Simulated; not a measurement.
Relaxed MoSe$_{2}$ (2H-MoS2 type, space group P6_3/mmc):

```
CELL_PARAMETERS angstrom
      3.30541     0.00000     0.00000
     -1.65270     2.86257     0.00000
      0.00000     0.00000    13.09573
ATOMIC_POSITIONS crystal
  Mo 0.33333 0.66667 0.25000
  Mo 0.66667 0.33333 0.75000
  Se 0.33333 0.66667 0.62344
  Se 0.66667 0.33333 0.12344
  Se 0.66667 0.33333 0.37656
  Se 0.33333 0.66667 0.87656
```

Method: r2SCAN+rVV10 (plane waves to 500 eV, PAW, scalar-relativistic). k mesh 9×9×2 (Γ-centred), Fermi-Dirac smearing 0.05 eV. As the smearing reaches across the gap at some points, energies and forces of such displacements shift with the k mesh and the smearing. MoSe2 is run without spin polarisation. MoSe2 was relaxed with its symmetry unable to fall.

One atom of the cell was then moved (with its periodic images), all else fixed, and the forces (eV/Å) came out as:

```
atom     Fx     Fy      Fz
----  -----  -----  ------
Mo1   0.000  0.000   9.877
Mo2   0.000  0.000   0.044
Se3   0.000  0.000  -0.038
Se4   0.000  0.000  -7.398
Se5   0.000  0.000  -2.459
Se6   0.000  0.000  -0.027
```

Which atom was moved, and by which vector (Å)?

Mo1, by (0.00, 0.00, -0.51), 0.51 Å in all.

(A displaced cell: forces are minus the slopes of the energy, force constants its curvatures, and phonons follow from these.)
